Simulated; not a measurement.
### Question
Each is relaxed and computed with DFT-PBE with PAW potentials. Which is the only metal?
A. BP, Pm-3n (B on 6d, P on 6c)
B. AlGa3As4, P-4m2 (Pearson symbol tP8)
C. BAs, rock salt
D. MgS, rock salt

### Answer
C, BAs, rock salt. BAs: metal; AlGa3As4: gap 0.53 eV (direct); MgS: gap 2.76 eV (indirect); BP: gap 0.63 eV (indirect). Typed or built starts, not in the databases checked: BAs, rock salt; AlGa3As4, P-4m2 (Pearson symbol tP8); BP, Pm-3n (B on 6d, P on 6c). Not the usual ambient phase: BAs, rock salt; BP, Pm-3n (B on 6d, P on 6c). All cells were relaxed under the symmetry of their starts (and spin orders); stability against distortions was not tested throughout. Scalar-relativistic: spin–orbit coupling is off unless named, which matters more the heavier the elements.

Potentials: the earlier of the program's two PAW sets.
